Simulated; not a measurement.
A relaxed cell of ScF3 (Pm-3m (No. 221)), relaxed on a k-mesh at least as fine as the one used below. The numbers are results of PBEsol (plane waves to 420 eV, PAW, scalar-relativistic), not measurements. Γ-centred k-mesh 6×6×6 on the run's cell (coarser than for final values), Fermi–Dirac smearing 0.05 eV.

```
ScF3
1.0
    4.02033     0.00000     0.00000
    0.00000     4.02033     0.00000
    0.00000     0.00000     4.02033
Sc F
1 3
Direct
  0.00000   0.00000   0.00000
  0.50000   0.00000   0.00000
  0.00000   0.50000   0.00000
  0.00000   0.00000   0.50000
```

The atoms are displaced by (Å):

| atom | ux | uy | uz |
|---|---|---|---|
| Sc1 | 0.162 | 0.348 | -0.249 |
| F2 | -0.087 | 0.041 | -0.148 |
| F3 | -0.182 | 0.245 | 0.212 |
| F4 | 0.259 | 0.163 | 0.064 |

Problem. What forces (eV/Å) and pressure result?

Solution. 
```
atom     Fx     Fy     Fz
----  -----  -----  -----
Sc1   -3.34   0.02   5.30
F2     3.26   0.00   0.39
F3     0.31   0.18  -0.49
F4    -0.23  -0.21  -5.21
```

Pressure +8.9 GPa.

Problem. Estimate the energy cost of the displacement in the harmonic approximation and compare with the calculation.

Solution. For a harmonic well ΔE = −½ Σ F·u = 1.368 eV a cell, or 342 meV/atom. The calculated energy relative to the undisplaced cell is +0.284 eV/atom, so anharmonic terms matter at this amplitude.

No spin polarisation in the result.

The run that gave the undisplaced cell could not lose the symmetry of its start; a randomly shaken copy of 4 atoms returns to this structure.
